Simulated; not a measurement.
YTiGe in space group P4/nmm (No. 129; Y on 2c, Ge on 2c, Ti on 2a) is relaxed with DFT-r²SCAN with PAW potentials. What lattice parameters of the conventional cell result?

a = 4.054 Å, c = 7.667 Å.

Give the free coordinates with the occupied sites.

In one choice of origin and axes:

```csv
atom,site,symmetry,x,y,z
Y,2c,4mm,0.0000,0.5000,0.3417
Ge,2c,4mm,0.5000,0.0000,0.2434
Ti,2a,-4m2,0.0000,0.0000,0.0000
```

Is it a metal or does it have a gap at this level?

No gap at this level.

The workflow started from an entry of the Crystallography Open Database (COD), which files this formula under 2 space groups. Whether it is the stable phase at ambient conditions was not checked. The r²SCAN relaxation kept the symmetry of its start; whether a distortion lowers the energy is not shown. The run is not spin-polarised. Scalar-relativistic: spin–orbit coupling is off unless named, which matters more the heavier the elements.

Potentials: the later of the program's two PAW sets.
